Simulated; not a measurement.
## NdS2, first-principles data

NdS$_{2}$:
```
NdS2
1.0
    0.00000     3.99465     3.99465
    3.99465     0.00000     3.99465
    3.99465     3.99465     0.00000
S Nd
4 2
Direct
  0.12500   0.12500   0.12500
  0.62500   0.12500   0.12500
  0.12500   0.12500   0.62500
  0.12500   0.62500   0.12500
  0.50000   0.50000   0.50000
  0.75000   0.75000   0.75000
```
Starting moments (μB, in the order of the atoms S S S S Nd Nd): -0.1 -0.1 -0.1 -0.1 4.0 4.0.

Space group Fd-3m (No. 227), cubic Laves (MgCu2 type); conventional cell a = b = c = 7.989 Å, α = β = γ = 90.00°.

Method: the unnamed program at the r²SCAN level (PAW). The cell and atoms are relaxed at this level. Other levels are named where they apply.

**Cell and energy**

```
Property              Value
---------------  ----------
Volume per atom    21.25 Å³
Density          5.43 g/cm³
```

**Electronic structure**

```
Property                                                                     Value
------------------------------------  --------------------------------------------
Electronic character                                             metallic (no gap)
Density of states at the Fermi level  0.74 states/eV per atom (mean over ±0.08 eV)
```

**Magnetism**

```
Item                                                     Value
----------------------------------------  --------------------
Magnetic order                                   ferromagnetic
Net moment                                    1.24 μB per atom
```

The workflow started from an entry of the Crystallography Open Database (COD), which files this formula under 2 space groups. The Laves-type arrangement is doubtful for a sulfide: the known rare-earth disulfides are layered, with S–S pairs that this cell lacks, so the values here hold for this cell only. The cell keeps a stress of up to 0.3 GPa. The r²SCAN relaxation kept the symmetry of its start; whether a distortion lowers the energy is not shown. Magnetic state: ferromagnetic, the only order run, not a proven ground state. Caveat: open 4f shells can settle in a state that is not the lowest. Other orbital occupations within this spin state were not tried. No Hubbard U is applied. The net spin moment in this run is larger than Nd³⁺ ions (4f³) would give and belongs to a nearly 4f⁴ state. The compound may be a true metal, but semilocal functionals without U, or a wrong spin order, can also close a gap. Spin–orbit coupling is left out wherever it is not named.

Potentials: the later of the program's two PAW sets.
